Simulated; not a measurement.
MgS (rock salt, Fm-3m), plane-wave PAW PBE. The conduction-band minimum lies at X, with 3 equivalent valleys. Second derivatives d²E/dk² of the lowest band at one valley (eV·Å²), along Cartesian directions:

```json
[
 {"direction": "[100]", "d²E/dk²": "14.54"},
 {"direction": "[010]", "d²E/dk²": "26.04"},
 {"direction": "[001]", "d²E/dk²": "26.04"},
 {"direction": "[110]", "d²E/dk²": "20.29"},
 {"direction": "[101]", "d²E/dk²": "20.29"},
 {"direction": "[011]", "d²E/dk²": "26.01"}
]
```

### Question
Find the principal effective masses, the density-of-states mass and the conductivity mass.

### Answer
Off-diagonal terms follow from H_xy = H[110] − (H_xx + H_yy)/2, and m*/mₑ = 7.620 eV·Å² over each eigenvalue: 0.29, 0.29, 0.52. One valley's DOS mass (m₁m₂m₃)^(1/3) = 0.36, conductivity mass 3/(Σ 1/mᵢ) = 0.34 mₑ.

### Question
What effective density of states Nc follows at 300 K for parabolic valleys?

### Answer
Nc = 2.509e19 × 3 × (0.36)^(3/2) ≈ 1.6e19 cm⁻³.

### Question
With the computed static dielectric constant 16.4 (mean of the diagonal), estimate a hydrogenic donor's binding energy and radius.

### Answer
E = 13.606 eV × 0.34/16.4² ≈ 17 meV; a = 0.529 Å × ε/m* ≈ 26 Å. Semilocal masses tend to be too small where the gap is.

### Question
With ε∞ = 5.41 and ω_LO = 389 cm⁻¹, what Fröhlich coupling constant follows?

### Answer
α = (1/ε∞ − 1/ε0) √(m* × 13.606 eV/ħω_LO) = 1.2.

Symmetry was held in the PBE relaxation; phonons on a q-mesh show no instability. The volume moved by -28 % from the start of the relaxation.

Potentials: the later of the program's two PAW sets.
